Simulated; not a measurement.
# ThGe

Computed with an electronic-structure code (plane waves, PAW, 500 eV cutoff): r²SCAN, scalar-relativistic, no spin polarisation, 10×10×10 k-mesh, Gaussian smearing of 0.05 eV. The datasets are the program's generated set soft_2.

```
Th Ge
1.0
     0.00000    3.04768    3.04768
     3.04768    0.00000    3.04768
     3.04768    3.04768    0.00000
Th Ge
1 1
Cartesian
  3.0477 3.0477 3.0477
  0.0000 0.0000 0.0000
```

The chain of runs began from a cell as deposited in COD, expanded in volume.

The cell is relaxed to zero pressure at this level.

The cell has space group Fm-3m (read at 0.01 Å). In it the stress is -0.09, -0.09, -0.09, 0.00, 0.00, 0.00 GPa and the largest force component 0.000 eV/Å. Each change below starts from this cell, without further relaxation. Stress is in GPa, positive in compression, in the order xx, yy, zz, yz, xz, xy; energies are counted from the cell above and are free energies with the smearing's entropy, which match forces and stress in a metal.

Question: What happens when atom 1 (Th) is moved by 0.08 Å along x?

Answer: The energy changes by 13.4 meV per cell, and the force on it along the shift is -0.341 eV/Å (−F/u = 4.26 eV/Å²). Stress: 0.52, -0.20, -0.20, 0.00, 0.00, 0.00.
```
atom  Fx (eV/Å)     Fy     Fz
 Th1     -0.341  0.000  0.000
 Ge2      0.341  0.000  0.000
```
In a harmonic crystal the energy would rise by −½F·u = ½ × 4.26 × 0.08² eV = 13.6 meV, which matches.

Question: A single strain component, atoms carried along, gave the stress -0.09, -0.09, -0.09, 0.67, 0.00, 0.00. Which component, and about how large?

Answer: An engineering strain of -2 % in yz; the energy changes by 2.3 meV per cell.

Question: All atoms and the cell are disturbed at random:
```xyz
2
Lattice="-0.0392 3.0566 3.1030 3.1338 -0.0271 3.0910 3.1277 3.0385 -0.0210" Properties=species:S:1:pos:R:3 pbc="T T T"
Th    3.1154    3.1117    3.0475
Ge   -0.0043   -0.0777    0.0390
```
Give the energy change, the stress and the forces.

Answer: 127.3 meV per cell; stress -6.68, -0.53, -4.46, 0.48, 0.38, 0.41 GPa.
```tsv
atom	Fx (eV/Å)	Fy	Fz
Th1	-0.003	-0.721	0.248
Ge2	0.003	0.720	-0.248
```

Spin–orbit coupling, which matters for such heavy elements, is left out.

Run times: 4 timed runs behind this (r2SCAN single point; inputs of 2 atoms) took 17 to 77 s of wall time each, on 2 threads (processor not recorded). The program was a development build.
